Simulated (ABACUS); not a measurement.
Set-up for a self-consistent single point of Mo (Im-3m, 2 atoms in the cell; from Materials Project mp-129, changed as shown).

```yaml
crystal:
  lattice:
    - [3.10427, 0.00000, 0.00000]
    - [0.00000, 3.10427, 0.00000]
    - [0.00000, 0.00000, 3.10427]
  atoms:
    - { symbol: Mo, position: [0.00000, 0.00000, 0.00000] }
    - { symbol: Mo, position: [0.50000, 0.50000, 0.50000] }
```

Computed with LDA (PW92), numerical atomic orbitals SZP (confined pseudo-atomic orbitals with Gaussian additions; energy shift 0.01 Ry), PseudoDojo 0.4 standard norm-conserving LDA (tails mended) pseudopotentials (ABACUS 3.10.1).

ABACUS settings:

- basis: SZP numerical atomic orbitals, energy shift 0.01 Ry
- KPT: Gamma 14 14 14 0 0 0
- basis_type: lcao
- dft_functional: PWLDA
- ecutwfc: 100 Ry
- smearing_method: fd
- smearing_sigma: 0.00367493 Ry
- potentials: PseudoDojo 0.4 standard norm-conserving LDA (tails mended)
- symmetry: 1
- symmetry_prec: 1e-05
- ks_solver: genelpa
- scf_nmax: 100
- scf_thr: 1.0e-07
- mixing_type: pulay
- mixing_beta: 0.4

Results:

- Number of valence electrons: 28
- Number of bands: 24
- Number of k-points after the program's reduction: 120
- Size of the basis: 40
- Number of SCF iterations: 8
- Free energy E − TS: -3829.2120 eV
- Fermi level (on the code's own zero): 22.27 eV
- Pressure: 6.02 GPa

Stress (GPa, positive for compression):
```
6.02  0.00  0.00
0.00  6.02  0.00
0.00  0.00  6.02
```

For comparison: a first run was changed to give this one (lattice scaled by 0.98), and from it to this one the free energy goes down by 17.5 meV/atom and the pressure goes from -11.20 to 6.02 GPa.

The atom-centred basis is finite, which shifts total energies and pressures against plane waves. A single-zeta basis is rough, for pressures and forces above all. The structure comes from a collection of computed structures, made at another level of theory; the collection holds predicted forms beside known ones.

The atomic orbitals were generated for these runs; they are not ABACUS's published sets and were checked against plane waves on a few crystals only.

“Tails mended”: in these copies of the files the far tail of each local potential was reset to the Coulomb form.
